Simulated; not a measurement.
The cell whose phonons are given is a generated cell of Si2Mo: the first start was made by placing the elements on the sites of a structure type, and the end was not matched to a known phase here, so it may be hypothetical. Known forms of Si2Mo include space group No. 139.

Phonons of a relaxed structure of Si2Mo by density-functional perturbation theory (low response-accuracy setting, no LO–TO term) at Γ and zone-boundary points with q components 0 or ½ of the primitive reciprocal vectors. Level of theory: PBE (plane waves to 420 eV, PAW, scalar-relativistic). Γ-centred k-mesh 12×14×8, Fermi–Dirac smearing 0.05 eV. The values are rounded to 5 cm⁻¹; in metals and narrow-gap cells they move by 10 % and more with mesh and smearing.

```xyz
6
Lattice="4.0984 0.0000 0.0000 0.0000 3.2075 0.0000 -1.3844 0.0000 6.4099" Properties=species:S:1:pos:R:3 pbc="T T T"
Si     0.3444     0.8019     0.8808
Si     2.3696     2.4056     5.5291
Si     2.3754     0.8019     3.3883
Si     0.3385     2.4056     3.0217
Mo     0.2797     0.8019     5.0315
Mo     2.4343     2.4056     1.3785
```

Space group P2₁/m (No. 11).

```tsv
q	wavenumbers (cm⁻¹; i marks imaginary)
Γ	0 (×3), 140, 170, 195, 210, 220, 235, 255, 285, 295, 310 (×2), 330, 340, 345, 370
Y (½, 0, 0)	80, 105, 120, 150, 155, 200, 230 (×2), 270, 290 (×2), 295, 305, 315 (×2), 325, 370, 375
Z (0, ½, 0)	85 (×2), 160 (×2), 180 (×2), 215 (×2), 280 (×2), 300 (×2), 310 (×2), 335 (×2), 380 (×2)
C (½, ½, 0)	90 (×2), 165 (×2), 190 (×2), 205 (×2), 230 (×2), 300 (×2), 315 (×2), 355 (×2), 380 (×2)
```

Q: What do these wavenumbers say about the structure?

A: No instability shows at these points (nothing beyond 15i cm⁻¹, the threshold used here). Other wavevectors were not sampled, so this does not prove stability.

No spin polarisation in the result.
